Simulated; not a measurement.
CsNiPdF$_{5}$:
```yaml
crystal:
  lattice:
    - [-3.22923, 3.76455, 5.26914]
    - [3.22923, -3.76455, 5.26914]
    - [3.22923, 3.76455, -5.26914]
  atoms:
    - { symbol: Cs, position: [0.86813, 0.61813, 0.25000] }
    - { symbol: Cs, position: [0.13187, 0.38187, 0.75000] }
    - { symbol: Ni, position: [0.00000, 0.00000, 0.00000] }
    - { symbol: Ni, position: [0.50000, 0.00000, 0.50000] }
    - { symbol: Pd, position: [0.50000, 0.00000, 0.00000] }
    - { symbol: Pd, position: [0.50000, 0.50000, 0.50000] }
    - { symbol: F, position: [0.44396, 0.65325, 0.33569] }
    - { symbol: F, position: [0.55604, 0.34675, 0.66431] }
    - { symbol: F, position: [0.81756, 0.10827, 0.16431] }
    - { symbol: F, position: [0.18244, 0.89173, 0.83569] }
    - { symbol: F, position: [0.55604, 0.89173, 0.20930] }
    - { symbol: F, position: [0.44396, 0.10827, 0.79070] }
    - { symbol: F, position: [0.18244, 0.34675, 0.29070] }
    - { symbol: F, position: [0.81756, 0.65325, 0.70930] }
    - { symbol: F, position: [0.81920, 0.06920, 0.75000] }
    - { symbol: F, position: [0.18080, 0.93080, 0.25000] }
```

Relaxed with r²SCAN. The run started spin-polarised and ended ferromagnetic.

Which orbitals make up the states near the band edges in plane-wave PAW r²SCAN?

Top 1 eV of the valence band: Ni 3d 49 %, Pd 4d 33 %, F 2p 16 %. Bottom 1 eV of the conduction band: Pd 4d 60 %, F 2p 30 %. Projections are on Löwdin-orthogonalised atomic valence shells; empty p or d shells of many metals are not among them.

Tabulate the density of states.

States/eV per cell of 16 atoms, in 0.25 eV bins, energy from the valence-band maximum.

```tsv
E (eV)	total	F 2p	Ni 3d	Pd 4d
-7.85	5.88	2.50	0.12	0.58
-7.60	23.64	7.59	0.35	1.29
-7.35	21.40	6.71	0.34	1.12
-7.10	15.52	5.91	0.59	1.04
-6.85	10.43	6.24	0.35	1.25
-6.60	6.05	4.50	0.43	0.50
-6.35	8.59	6.31	1.47	0.28
-6.10	15.49	11.66	1.16	1.59
-5.85	19.53	14.81	1.00	2.10
-5.60	22.52	17.73	1.19	1.82
-5.35	14.04	11.18	0.84	1.13
-5.10	15.83	13.00	0.97	0.92
-4.85	20.05	16.88	0.96	1.16
-4.60	17.75	15.63	0.82	0.42
-4.35	24.32	21.91	1.03	0.33
-4.10	12.66	11.29	0.72	0.17
-3.85	9.61	8.59	0.55	0.26
-3.60	17.29	15.88	0.68	0.34
-3.35	7.41	6.97	0.17	0.07
-3.10	0.00	0.00	0.00	0.00
-2.85	0.01	0.00	0.01	0.00
-2.60	1.81	0.20	0.94	0.61
-2.35	9.17	1.04	3.62	4.19
-2.10	15.24	1.94	10.02	3.03
-1.85	12.03	2.24	7.11	2.47
-1.60	24.45	5.11	5.59	13.26
-1.35	21.20	4.62	2.72	13.50
-1.10	23.65	4.08	11.71	7.55
-0.85	13.61	2.25	8.44	2.71
-0.60	3.07	0.46	1.44	1.06
-0.35	1.82	0.22	0.06	1.43
-0.10	1.92	0.24	0.04	1.53
0.15	0.00	0.00	0.00	0.00
0.40	0.00	0.00	0.00	0.00
0.65	0.00	0.00	0.00	0.00
0.90	0.01	0.00	0.00	0.01
1.15	10.35	2.93	0.64	6.18
1.40	5.35	1.76	0.15	3.18
1.65	0.29	0.10	0.01	0.17
1.90	0.00	0.00	0.00	0.00
2.15	0.00	0.00	0.00	0.00
2.40	2.37	0.17	2.11	0.01
2.65	6.03	0.69	5.07	0.05
2.90	4.73	0.74	3.69	0.18
3.15	2.47	0.45	1.91	0.07
3.40	0.40	0.08	0.30	0.01
3.65	0.00	0.00	0.00	0.00
3.90	0.22	0.00	0.00	0.01
4.15	0.53	0.02	0.00	0.02
4.40	0.82	0.04	0.00	0.03
4.65	1.21	0.06	0.00	0.05
4.90	2.09	0.12	0.01	0.08
5.15	3.45	0.19	0.02	0.13
5.40	6.94	0.25	0.05	0.14
5.65	0.76	0.03	0.01	0.02
```

Space group Imma. The workflow started from a Materials Project entry (that database holds measured and hypothetical structures alike); the Crystallography Open Database copy checked does not list it. Whether it is the stable phase at ambient conditions was not checked. Symmetry was held in the r²SCAN relaxation; its stability against distortions is not shown here. Spin order of the final state: ferromagnetic, not a proven ground state. Of 3 collinear starts compared on coarse meshes, two ended in this state and an antiferromagnetic one ended slightly lower in energy; the results above are for the ferromagnet. The program gave a warning on the electronic state, which may not be the lowest. No Hubbard U is applied. Scalar-relativistic: spin–orbit coupling is off unless named, which matters more the heavier the elements.

Potentials: the later of the program's two PAW sets.
